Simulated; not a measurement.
RuPtN2:
```xyz
4
Lattice="1.4238 0.8220 6.4174 -1.4238 0.8220 6.4174 0.0000 -1.6440 6.4174" Properties=species:S:1:pos:R:3 pbc="T T T"
Ru     0.0000     0.0000     9.6261
Pt     0.0000     0.0000     0.0000
N      0.0000     0.0000    17.2835
N      0.0000     0.0000     1.9687
```

Relaxed with PBE. Special points in fractions of this cell's reciprocal vectors: Γ (0.000, 0.000, 0.000); T (0.500, 0.500, 0.500); H2 (0.822, 0.178, 0.500); H0 (0.500, -0.178, 0.178); L (0.500, 0.000, 0.000); S0 (0.339, -0.339, 0.000); S2 (0.661, 0.000, 0.339); F (0.500, 0.000, 0.500).

**Question.** List the band energies nearest the Fermi level at these points for the unnamed program at the PBE level (PAW).

**Answer.** In eV from the Fermi level; about four levels below and three above (degenerate sets whole), none deeper than 8.9 eV; … stands for higher levels left out; points with the same levels are listed once.

```tsv
k	below	above
Γ	-1.62 -1.62 -0.97 -0.97	3.99 3.99 …
T	-2.96 -2.96 -1.96 -1.96 -0.84	0.48 0.48 3.32 3.32
H2	-2.67 -1.71 -0.62 -0.44	0.33 1.65 3.69
L	-1.83 -0.23 -0.22 -0.18	0.60 1.96 2.73
S0	-2.67 -1.63 -0.76 -0.31	0.33 1.63 3.75 3.75
F	-2.18 -1.99 -0.22 -0.18	0.92 1.71 2.77
```

Space group R-3m. The start of the workflow was typed in or built on a structure type; neither database checked (COD, Materials Project) lists it. Its standing as an ambient phase is unchecked. Symmetry was held in the PBE relaxation; whether a distortion lowers the energy is not shown. The workflow began spin-polarised and lost its moments. Its formation energy is positive at this level, so the cell may be metastable or incomplete. Spin–orbit coupling is left out wherever it is not named.

Potentials: the earlier of the program's two PAW sets.
